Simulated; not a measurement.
CrGe2N4:
```xyz
7
Lattice="2.9850 0.0000 0.0000 -1.4925 2.5851 0.0000 0.0000 0.0000 41.0000" Properties=species:S:1:pos:R:3 pbc="T T F"
N      0.0000     1.7234    16.9193
Ge     1.4925     0.8617    17.5283
N      1.4925     0.8617    19.3881
Cr     0.0000     0.0000    20.5000
N      1.4925     0.8617    21.6119
Ge     1.4925     0.8617    23.4717
N      0.0000     1.7234    24.0807
```
The run is spin-polarised; directions of the spins, atom by atom: 0 0 0 ↑ 0 0 0.
The layer is periodic in x and y and isolated along z.

Relaxed with r²SCAN+D4. Special points in fractions of this cell's reciprocal vectors: Γ (0.000, 0.000, 0.000); M (0.500, 0.000, 0.000); K (0.333, 0.333, 0.000).

Task: List the band energies nearest the Fermi level at these points for plane-wave PAW r²SCAN+D4.

Result: In eV from the Fermi level; about four levels below and three above (degenerate sets whole), none deeper than 8.9 eV; points with the same levels are listed once.

```
k                            below                above
---  -----------------------------  -------------------
Γ ↑        -2.78 -2.78 -1.72 -1.61  1.42 1.42 1.45 1.45
M ↑        -2.43 -2.10 -0.78 -0.53       1.45 2.63 3.09
K ↑        -2.97 -2.88 -2.03 -2.00       0.04 1.55 2.48
Γ ↓  -3.16 -3.16 -2.39 -2.39 -1.83       1.44 2.30 2.30
M ↓        -3.64 -3.08 -2.76 -2.19       0.49 2.39 2.45
K ↓        -3.66 -3.40 -2.91 -2.78       0.72 2.07 2.87
```

Space group P-6m2 (MA2Z4 (prismatic core, outer Z over the empty site)-type). The layer was typed in or built on a layer type; whether it exists free-standing was not checked. Symmetry was held in the r²SCAN+D4 relaxation; its stability against distortions is not shown here. Spin order of the final state: ferromagnetic, the only order run, not a proven ground state. The cell computed holds one magnetic atom, so no antiferromagnetic order was within reach. Other orbital occupations within this spin state were not tried. No Hubbard U is applied. Scalar-relativistic: spin–orbit coupling is off unless named, which matters more the heavier the elements.

Potentials: the later of the program's two PAW sets.
